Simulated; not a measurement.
TiO₂:
```cif
data_O8Ti4
_chemical_formula_sum 'Ti4 O8'
_space_group_name_H-M_alt 'P21/c'
_space_group_IT_number 14
_space_group_name_Hall '-P 2ybc'
_cell_length_a 4.78107
_cell_length_b 4.86155
_cell_length_c 5.00264
_cell_angle_alpha 90.000
_cell_angle_beta 100.070
_cell_angle_gamma 90.000
loop_
_atom_site_label
_atom_site_type_symbol
_atom_site_symmetry_multiplicity
_atom_site_Wyckoff_symbol
_atom_site_fract_x
_atom_site_fract_y
_atom_site_fract_z
_atom_site_occupancy
Ti1 Ti 4 e 0.27862 0.05503 0.21365 1
O1 O 4 e 0.55616 0.25859 0.03069 1
O2 O 4 e 0.06517 0.32783 0.34676 1
```

Relaxed with PBEsol.

**Question.** Give the optical modes at the zone centre with their infrared activity from DFPT, PBEsol (plane waves, PAW).

**Answer.** Transverse frequencies, without the LO–TO term; a row sums one degenerate level.

| ω (cm⁻¹) | degeneracy | IR ((D/Å)²/amu) | activity | symmetry |
|---|---|---|---|---|
| 137 | 1 | 0.00 | IR-inactive | Ag |
| 184 | 1 | 0.00 | IR-inactive | Bg |
| 221 | 1 | 0.00 | IR-inactive | Ag |
| 226 | 1 | 0.85 | IR | Au |
| 230 | 1 | 9.81 | IR | Bu |
| 238 | 1 | 0.00 | IR-inactive | Ag |
| 283 | 1 | 7.69 | IR | Au |
| 297 | 1 | 1.95 | IR | Bu |
| 306 | 1 | 0.00 | IR-inactive | Ag |
| 308 | 1 | 0.00 | IR-inactive | Bg |
| 309 | 1 | 18.22 | IR | Au |
| 334 | 1 | 95.68 | IR | Bu |
| 339 | 1 | 0.00 | IR-inactive | Ag |
| 359 | 1 | 0.00 | IR-inactive | Bg |
| 383 | 1 | 2.92 | IR | Au |
| 393 | 1 | 0.00 | IR-inactive | Bg |
| 402 | 1 | 105.54 | IR | Bu |
| 418 | 1 | 133.10 | IR | Au |
| 442 | 1 | 0.00 | IR-inactive | Bg |
| 467 | 1 | 0.00 | IR-inactive | Ag |
| 493 | 1 | 0.00 | IR-inactive | Ag |
| 494 | 1 | 44.73 | IR | Bu |
| 503 | 1 | 14.79 | IR | Au |
| 512 | 1 | 0.00 | IR-inactive | Bg |
| 517 | 1 | 11.95 | IR | Bu |
| 569 | 1 | 0.00 | IR-inactive | Bg |
| 571 | 1 | 0.00 | IR-inactive | Ag |
| 588 | 1 | 11.93 | IR | Au |
| 628 | 1 | 0.00 | IR-inactive | Bg |
| 649 | 1 | 0.10 | IR | Au |
| 663 | 1 | 0.00 | IR-inactive | Ag |
| 729 | 1 | 21.28 | IR | Bu |
| 780 | 1 | 0.00 | IR-inactive | Bg |

**Question.** How high does the top mode go among those that the LO–TO term moves?

**Answer.** 830 cm⁻¹ for q along x, 792 cm⁻¹ for q along y, 740 cm⁻¹ for q along z.

Space group P2_1/c. The first step of the workflow began from a Materials Project structure, measured or hypothetical; the Crystallography Open Database files this formula in space group No. 14, but the cells were not matched. It is not the phase usual at ambient conditions (space group No. 61, 136, 141). The cell was relaxed with PBEsol under the symmetry of its start; its stability against distortions is not shown here. No spin polarisation was allowed.

Potentials: the earlier of the program's two PAW sets. The files were generated under PBE; for other functionals the program regenerates the frozen cores, and for LDA and PBEsol the local potential too.
